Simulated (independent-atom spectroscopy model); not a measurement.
**X-ray reflectivity of GaP / Rh / GaN**

Simulated: specular X-ray reflectivity by Parratt recursion with Névot-Croce roughness and Henke factors; no beam divergence or background; θ is the grazing angle of incidence, not 2θ. Photon energy 8047.8 eV; layers from the top.

| layer | density (g/cm³) | thickness (nm) | roughness of its top (nm) |
| --- | --- | --- | --- |
| GaP | 3.56 | 11.2 | 0.65 |
| Rh | 12.05 | 2.49 | 0.79 |
| GaN | 6.15 | substrate | 0.21 |

```
θ (°)  log₁₀ R
  0.1    -0.01
 0.15    -0.02
  0.2    -0.03
 0.25    -0.04
  0.3    -0.09
 0.35    -0.62
  0.4    -1.10
 0.45    -1.01
  0.5    -1.03
 0.55    -1.18
  0.6    -1.45
 0.65    -1.78
  0.7    -1.97
 0.75    -1.93
  0.8    -1.90
 0.85    -1.96
  0.9    -2.13
 0.95    -2.39
    1    -2.67
 1.05    -2.79
  1.1    -2.76
 1.15    -2.76
  1.2    -2.86
 1.25    -3.08
  1.3    -3.40
 1.35    -3.69
  1.4    -3.73
 1.45    -3.67
  1.5    -3.70
 1.55    -3.88
  1.6    -4.20
 1.65    -4.53
  1.7    -4.49
 1.75    -4.33
  1.8    -4.29
 1.85    -4.38
  1.9    -4.57
 1.95    -4.70
    2    -4.66
 2.05    -4.56
  2.1    -4.53
 2.15    -4.57
  2.2    -4.68
 2.25    -4.78
  2.3    -4.82
 2.35    -4.80
  2.4    -4.79
 2.45    -4.82
  2.5    -4.90
 2.55    -4.98
```

The reflectivity stays below one half from 0.35° on. Away from its ends the grid shows 7 minima deeper than 0.02 in log₁₀ R, and log₁₀ R is -5.0 at 2.55°.
